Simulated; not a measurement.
A trial cell of VCrB₄, before relaxation:

```
CELL_PARAMETERS angstrom
2.39224 -3.85617 0.00000
2.39224 3.85617 0.00000
-1.96869 0.00000 3.69282
ATOMIC_POSITIONS crystal
V 0.50000 0.50000 0.00000
Cr 0.50000 0.50000 0.50000
B 0.20921 0.79079 0.50000
B 0.79079 0.20921 0.50000
B 0.00000 0.00000 0.00000
B 0.00000 0.00000 0.50000
```

These are results of an electronic-structure code, DFT PBE, scalar-relativistic, plane waves, PAW, not measurements. Cutoff 420 eV, Gaussian smearing, Γ-centred meshes. Cell and atoms relax first on a coarse mesh and then on a finer one. In between, the cell is made exact in the group found at 0.06 Å. In metals the finer mesh still leaves noise of several meV/atom or more. The steps can't lower the symmetry of their start, moments included. Collinear spin, starting moments 2 -3 0 0 0 0 μB in the order of the atoms.

A guess keeps its type if space group and coordination stay and the shape of the cell changes little (axis ratios within about 15 %, angles within 6°); the volume may change.

Task: Does this structure survive the relaxation?

Result: It doesn't keep its type. The symmetry goes from C2/m (No. 12) to Cmmm (No. 65). The volume per atom shrinks by 7.6 %, from 11.4 to 10.5 Å³. The shortest distance goes from 1.61 Å (B–B) to 1.57 Å (B–B). Counting neighbours within 15 % of an atom's shortest distance, the start has B 1/2/6, Cr 8, V 6 and the end B 1/2/4, Cr 6, V 4. In detail, at the end V is surrounded by 4 B at 2.04–2.07 Å, 4 B at 2.60 Å and 4 Cr at 2.90 Å; Cr has 6 B at 2.04–2.16 Å, 4 B at 2.58 Å and 4 V at 2.90 Å; around B on a site of symmetry m2m lie 1 B at 1.57 Å, 2 B at 2.12 Å, 1 Cr at 2.16 Å, 2 Cr at 2.58 Å and 2 V at 2.60 Å; 2 more sites not described.

```cif
data_structure
_symmetry_space_group_name_H-M 'P 1'
_symmetry_Int_Tables_number 1
_cell_length_a 4.2548
_cell_length_b 4.2548
_cell_length_c 4.1343
_cell_angle_alpha 90.000
_cell_angle_beta 90.000
_cell_angle_gamma 122.704
_cell_volume 62.98
loop_
_atom_site_label
_atom_site_type_symbol
_atom_site_fract_x
_atom_site_fract_y
_atom_site_fract_z
_atom_site_occupancy
V1 V 0.50000 0.50000 0.00000 1
Cr1 Cr 0.00000 0.00000 0.50000 1
B1 B 0.71052 0.28948 0.50000 1
B2 B 0.28948 0.71052 0.50000 1
B3 B 0.00000 0.00000 0.00000 1
B4 B 0.50000 0.50000 0.50000 1
```

The last run used collinear spin, a 10×10×10 mesh for its 6-atom cell and Gaussian smearing of 0.10 eV. Another magnetic order may lie lower. Symmetry constrained the relaxation, so the result can be a saddle point.

In counts of neighbours, a slash parts the counts of unlike sites.

Wall-clock times with 6 atoms in the input, where recorded: PBE single point, 11 s; PBE cell relaxation (2 runs), 65 s to 2.5 min each. They ran on 4 threads of Arm Neoverse V1. Launch command: `dft run input.yaml --threads 4 --pin off --max-ram 8192MiB --backend cpu --events-out ev --progress --plain --runs-dir out`. This isn't a like-for-like benchmark. The hosts were shared, so the times are rough. The program was a development build.
